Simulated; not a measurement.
**Property card for two-dimensional Te**

Te:
```yaml
crystal:
  lattice:
    - [4.23079, 0.00000, 0.00000]
    - [0.00000, 5.68670, 0.00000]
    - [0.00000, 0.00000, 30.00000]
  atoms:
    - { symbol: Te, position: [0.00000, 0.00000, 0.50000] }
    - { symbol: Te, position: [0.50000, 0.33729, 0.53432] }
    - { symbol: Te, position: [0.50000, 0.66271, 0.46568] }
```
Free-standing layer in the xy plane with vacuum along z and no interaction between images.

Method: DFT-PBE with PAW potentials. Lattice and atoms are relaxed at this level; other levels are named.

**Structure**

```yaml
In-plane lattice: a = 4.231 Å, b = 5.687 Å
distance_between_the_outermost_nuclei: 2.06 Å
```

**Electronic structure**

```yaml
band_gap: 1.27 eV (indirect)
valence_band_maximum: at Γ
conduction_band_minimum: on the Y–Γ line, 52 % of the way from Y
Ionisation potential (Kohn–Sham): 4.84 eV
Electron affinity (Kohn–Sham): 3.57 eV
Electron effective mass, in the valley on the Y–Γ line, 52 % of the way from Y: 0.19 along x, 1.1 along y (mₑ)
Hole effective mass, in the valley at Γ: 0.11 along x, 0.26 along y (mₑ)
```

Space group P2/m (β-tellurene-type). The layer was typed in or built on a layer type; whether it exists free-standing was not checked. The PBE relaxation kept the symmetry of its start; whether a distortion lowers the energy is not shown. Spin–orbit coupling is left out wherever it is not named.

Potentials: the later of the program's two PAW sets.
